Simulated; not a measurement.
Formation energies at 0 K from PBE in a plane-wave PAW code, against the elements in the same set-up, with no fitted corrections:

| phase | ΔH_f (eV/atom) |
|---|---|
| Hf2Ge, I4/mcm (Hf on 8h, Ge on 4a) | -0.649 |
| HfGe2, Cmcm (Hf on 4c, Ge on 4c, Ge on 4c) | -0.467 |
| Hf3Ge2, P4/mbm (Hf on 2a, Hf on 4h, Ge on 4g) | -0.688 |

**Question.** Is Hf3Ge2, P4/mbm (Hf on 2a, Hf on 4h, Ge on 4g) stable against these phases and the elements?

**Answer.** The lowest competing mixture is 0.80 Hf2Ge + 0.20 HfGe2 (fractions of atoms) at -0.613 eV/atom, so it lies 75 meV/atom below it and is stable within this set. The full set behind this holds at least three quarters of the ordered compounds of these elements in the selection from the Crystallography Open Database that was checked; others could change the result.

Standing as an ambient phase not checked: Hf3Ge2, P4/mbm (Hf on 2a, Hf on 4h, Ge on 4g); Hf2Ge, I4/mcm (Hf on 8h, Ge on 4a); HfGe2, Cmcm (Hf on 4c, Ge on 4c, Ge on 4c). All cells were relaxed under the symmetry of their starts (and spin orders); stability against distortions was not tested throughout. Rows with no word on spin ran without spin polarisation. Scalar-relativistic: spin–orbit coupling is off unless named, which matters more the heavier the elements.

Potentials: the earlier of the program's two PAW sets.

Formation energies count from the lowest solids of the elements computed at the same level, not from gases.
